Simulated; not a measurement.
In DFT-PBEsol with PAW potentials, SiC$_{3}$ in the tetragonal phase (P-4m2; C on 1a, C on 2g, Si on 1c) relaxes to a = 2.783 Å, c = 4.097 Å. C on 1a has 4 nearest neighbours from 1.64 Å (tetrahedral); Si has 4 nearest neighbours from 1.83 Å (tetrahedral). Against the elements it lies at 0.43 eV/atom, with no fitted shifts.

It is gapped at this level: 1.15 eV (indirect). The valence maximum lies at Γ and the conduction minimum on the M–Γ line, 15 % of the way from M (4 equivalent valleys). The screened hybrid HSE06 puts the gap at 2.22 eV. The electron mass is 0.40, 0.44, 0.64 mₑ (principal values).

The bulk modulus is 2870 kbar. The relaxed-ion elastic constants in GPa are C11 = 655, C12 = 26.2, C13 = 144, C33 = 683, C44 = 308, C66 = 177. The elastic constants imply a Debye temperature near 1450 K. Perturbation theory gives ε∞ = 7.16 (xx = yy), 7.33 (zz). Letting the ions move raises it to ε0 = 9.05 (xx = yy), 8.52 (zz). Born charges are C -1.68 to +0.87, Si +2.49 e. Without the LO–TO term the highest mode at Γ lies at 1050 cm⁻¹.

The start of the workflow was typed in or built on a structure type; neither database checked (COD, Materials Project) lists it. Its standing as an ambient phase is unchecked. The cell was relaxed with PBEsol under the symmetry of its start; its stability against distortions is not shown here. Its formation energy is positive at this level, so the cell may be metastable or incomplete. The references are the lowest solids computed at this level, not always the standard phases.

Potentials: the earlier of the program's two PAW sets. The files were generated under PBE; for other functionals the program regenerates the frozen cores, and for LDA and PBEsol the local potential too.
